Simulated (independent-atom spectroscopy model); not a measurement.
X-ray reflectivity of Ti / VO₂ / Co / InP

Simulated: specular X-ray reflectivity by Parratt recursion with Névot-Croce roughness and Henke factors; no beam divergence or background; θ is the grazing angle of incidence, not 2θ. Photon energy 8047.8 eV; layers from the top.

```
layer  density (g/cm³)  thickness (nm)  roughness of its top (nm)
   Ti             4.54            32.9                       0.14
  VO₂             4.52            6.32                       0.58
   Co             8.31            2.41                        0.8
  InP             4.81       substrate                       0.59
```

(θ (°), log₁₀ R): (0.070, -0.02), (0.090, -0.02), (0.110, -0.03), (0.130, -0.04), (0.150, -0.04), (0.170, -0.05), (0.190, -0.06), (0.210, -0.07), (0.230, -0.09), (0.250, -0.11), (0.270, -0.15), (0.290, -0.25), (0.310, -0.59), (0.330, -0.67), (0.350, -1.17), (0.370, -1.22), (0.390, -1.05), (0.410, -1.42), (0.430, -2.15), (0.450, -1.52), (0.470, -1.40), (0.490, -1.75), (0.510, -2.79), (0.530, -2.02), (0.550, -1.71), (0.570, -1.84), (0.590, -2.49), (0.610, -2.99), (0.630, -2.14), (0.650, -1.98), (0.670, -2.21), (0.690, -3.06), (0.710, -3.05), (0.730, -2.34), (0.750, -2.23), (0.770, -2.48), (0.790, -3.37), (0.810, -3.30), (0.830, -2.59), (0.850, -2.45), (0.870, -2.67), (0.890, -3.45), (0.910, -3.70), (0.930, -2.86), (0.950, -2.68), (0.970, -2.84), (0.990, -3.45), (1.010, -4.19), (1.030, -3.18), (1.050, -2.93), (1.070, -3.02), (1.090, -3.48), (1.110, -4.37), (1.130, -3.51), (1.150, -3.18), (1.170, -3.20), (1.190, -3.55), (1.210, -4.27), (1.230, -3.81), (1.250, -3.42)

The reflectivity stays below one half from 0.31° on. Away from its ends the grid shows 10 minima deeper than 0.02 in log₁₀ R, and log₁₀ R is -3.4 at 1.25°.
